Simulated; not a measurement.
# PaSi2 in the ThSi2-type structure

Level of theory: DFT, PBE, scalar-relativistic, collinear spin; plane waves to 420 eV with PAW datasets, 10×10×10 k-mesh, Gaussian smearing of 0.05 eV; PAW files: the program's generated set soft_2.

```
CELL_PARAMETERS angstrom
-1.97890 1.97890 7.14623
1.97890 -1.97890 7.14623
1.97890 1.97890 -7.14623
ATOMIC_POSITIONS crystal
Pa 0.00000 0.00000 0.00000
Pa 0.75000 0.25000 0.50000
Si 0.41779 0.41779 0.00000
Si 0.16779 0.66779 0.50000
Si 0.33221 0.83221 0.50000
Si 0.58221 0.58221 0.00000
```

The start was a prototype's sites filled with these elements, not a measured cell.

Magnetic state: non-magnetic, site spin moments none.

The cell is relaxed to zero pressure at this level.

The cell has space group I4_1/amd (read at 0.01 Å). In it the stress is 0.06, 0.06, 0.05, 0.00, 0.00, 0.00 GPa and the largest force component 0.000 eV/Å. Each change below starts from this cell, without further relaxation. Stress is in GPa, positive in compression, in the order xx, yy, zz, yz, xz, xy; energies are counted from the cell above and are free energies with the smearing's entropy, which match forces and stress in a metal.

Task: One atom was moved along a Cartesian axis, and these forces appeared. Which atom, and about how far?
| atom | Fx (eV/Å) | Fy | Fz |
| --- | --- | --- | --- |
| Pa1 | 0.000 | 0.000 | -0.140 |
| Pa2 | 0.000 | 0.000 | 0.028 |
| Si3 | 0.000 | 0.000 | 0.029 |
| Si4 | 0.000 | 0.000 | 0.028 |
| Si5 | 0.000 | 0.000 | 0.026 |
| Si6 | 0.000 | 0.000 | 0.029 |

Result: Atom 1 (Pa) is moved by 0.02 Å along z; the energy changes by 1.4 meV per cell.

Task: One atom was moved along a Cartesian axis, and these forces appeared. Which atom, and about how far?
| atom | Fx (eV/Å) | Fy | Fz |
| --- | --- | --- | --- |
| Pa1 | 0.000 | -0.174 | 0.001 |
| Pa2 | 0.000 | 0.003 | 0.000 |
| Si3 | 0.000 | 0.080 | -0.002 |
| Si4 | 0.000 | -0.002 | 0.000 |
| Si5 | 0.000 | 0.033 | -0.001 |
| Si6 | 0.000 | 0.061 | 0.002 |

Result: Atom 1 (Pa) is moved by 0.02 Å along y; the energy changes by 1.7 meV per cell.

Task: What stress follows from an engineering strain of -2 % in xz, atoms carried along?

Result: 0.21, 0.06, 0.12, 0.00, 1.63, 0.00 GPa; the energy changes by 11.4 meV per cell.
| atom | Fx (eV/Å) | Fy | Fz |
| --- | --- | --- | --- |
| Pa1 | -0.096 | 0.000 | -0.007 |
| Pa2 | 0.096 | 0.000 | 0.007 |
| Si3 | 0.114 | 0.000 | 0.010 |
| Si4 | -0.026 | 0.000 | 0.001 |
| Si5 | -0.114 | 0.000 | -0.010 |
| Si6 | 0.026 | 0.000 | -0.001 |
The change of the stress over the strain gives a clamped-atom stiffness of about 81 GPa for this component.
In a harmonic crystal the energy would rise by V(½Cε² − σ₀ε), with σ₀ the stress of the unstrained cell, = 11.4 meV, which matches.

Task: What stress follows from an engineering strain of -1 % in yz, atoms carried along?

Result: 0.06, 0.10, 0.07, 0.81, 0.00, 0.00 GPa; the energy changes by 2.8 meV per cell.
```tsv
atom	Fx (eV/Å)	Fy	Fz
Pa1	0.000	0.048	0.002
Pa2	0.000	-0.048	-0.002
Si3	0.000	-0.013	0.000
Si4	0.000	0.056	0.003
Si5	0.000	0.013	0.000
Si6	0.000	-0.056	-0.003
```
The change of the stress over the strain gives a clamped-atom stiffness of about 81 GPa for this component.
In a harmonic crystal the energy would rise by V(½Cε² − σ₀ε), with σ₀ the stress of the unstrained cell, = 2.8 meV, which matches.

No spin–orbit coupling, a notable omission for heavy elements. The run wasn't fully tested for a lower electronic state.

Run times: 5 timed runs behind this (inputs of 6 atoms) took 52 to 99 s of wall time each (median 89 s), on 4 threads (processor not recorded). The program was a development build.
